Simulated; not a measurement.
Method: PBEsol, scalar-relativistic; collinear spin; PAW, 420 eV, Γ-centred 10×10×10 mesh, 0.05 eV Gaussian smearing; PAW files: the program's generated set soft_2.

A compound XTe has these computed properties.

```json
{
 "Space group": "R-3m (No. 166)",
 "Conventional cell": "a = 3.937 Å, b = 3.937 Å, c = 12.167 Å, α = 90.00°, β = 90.00°, γ = 120.00°",
 "Volume": "27.22 Å³/atom",
 "Band gap": "zero (metallic)",
 "Density of states at the Fermi level": "about 2 states/(eV·atom)",
 "Magnetic state": "non-magnetic (the starting moments died out)",
 "Site spin moments": "none",
 "f electrons (orthogonalised atomic orbitals)": "X 1.89",
 "Formation energy from the elements (0 K, uncorrected)": "-0.59 eV/atom"
}
```

Sites: X on 3b, Te on 3a.

Question: Which element is X?
A. Bi
B. Fr
C. Pa
D. Ra

Answer: C. X is Pa, so the compound is PaTe.

This is a trial structure: such lanthanide and actinide compounds mostly take the rock-salt structure.

Scalar-relativistic only: spin–orbit splittings of the heavy atoms' levels are missing. The run wasn't fully tested for a lower electronic state. The starting moments died out; a magnetic state reached from other starts isn't excluded.

Time and hardware: the run behind this (2 atoms in its input, 3 SCF iterations) took 34 s on 4 threads (processor not recorded). The program was a development build.
